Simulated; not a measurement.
SnTeO$_{3}$ in space group R3c (No. 161; Sn on 6a, Te on 6a, O on 18b) at seven volumes, r²SCAN (plane waves, PAW), shape and atoms relaxed at each. One row is withheld.

```tsv
V (Å³/atom)	P (GPa)	gap on the k-mesh (eV)
20.860	0.90	2.48
21.548	?	?
22.235	0.22	2.63
22.923	0.00	2.72
23.611	-0.15	2.80
24.298	-0.24	2.90
24.986	-0.30	2.96
```

Fit the shown pressures and predict the withheld one.

Third-order Birch–Murnaghan: P = (3/2)B₀(x^(7/2) − x^(5/2))[1 + (3/4)(B′ − 4)(x − 1)] with x = (V₀/V)^(2/3). Least squares on the six rows gives V₀ = 22.934 Å³/atom, B₀ = 5.867 GPa, B′ = 10.96. At V = 21.548, x = 1.0424 and P = 0.51 GPa. The run itself gave 0.51 GPa.

Do the same for the gap.

A parabola in y = ln(V/V₀) gives E_g = 2.72 + (2.7)y + (2)y² eV; at y = -0.0623 that is 2.56 eV. The run gave 2.55 eV.

The start of the workflow was typed in or built on a structure type; neither database checked (COD, Materials Project) lists it. Whether it is the stable phase at ambient conditions was not checked. The cell was relaxed with r²SCAN under the symmetry of its start; whether a distortion lowers the energy is not shown. The volume grew by 82 % in the relaxation, all of it along c, which left weakly bound layers. The seven volumes also differ almost only in c, so the small B₀ is mostly that of the gaps between layers, and no dispersion correction was added to r²SCAN, on which such gaps can depend strongly. Spin–orbit coupling is left out wherever it is not named.

Potentials: the earlier of the program's two PAW sets. The files were generated under PBE; for other functionals the program regenerates the frozen cores, and for LDA and PBEsol the local potential too.
